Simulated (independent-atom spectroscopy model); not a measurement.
## Rb₂PdBr₆: ion backscattering

Material: Rb₂PdBr₆, density 4.997 g/cm³ (from a cell in the Crystallography Open Database). Simulated ion backscattering from a thin film (Rutherford cross sections with L'Ecuyer screening, mean atomic weights, no energy loss or resonances); ideal resolution, and atoms about as light as the ion give no peak.

Input settings:

```yaml
task: "rbs"
elements: ["Rb", "Pd", "Br"]
counts: [2, 1, 6]
density: 4.997   # g/cm^3
ion: "He"
ion_energy: 2.0   # MeV
scattering_angle: 170   # deg
```

Conditions: 2 MeV ⁴He ions, scattering angle 170°.

```csv
energy (keV),assignment,relative intensity,kinematic factor,cross section (b/sr)
1639,Br,100.0,0.8195,1.59
1660,Rb,37.3,0.8302,1.78
1722,Pd,28.8,0.8612,2.75
```
